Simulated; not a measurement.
Consider the following.

InP (zinc blende, F-43m), a = 5.907 Å, b = 5.907 Å, c = 5.907 Å, α = 90.00°, β = 90.00°, γ = 90.00°; the cell used has 2 atoms.

This is the r²SCAN-relaxed structure.

### Question
All from r²SCAN in a plane-wave PAW code, unless another level is named. Estimate the Bader charges.

### Answer
P -0.97, In +0.97 e.

Symmetry was held in the r²SCAN relaxation.

Potentials: the later of the program's two PAW sets.
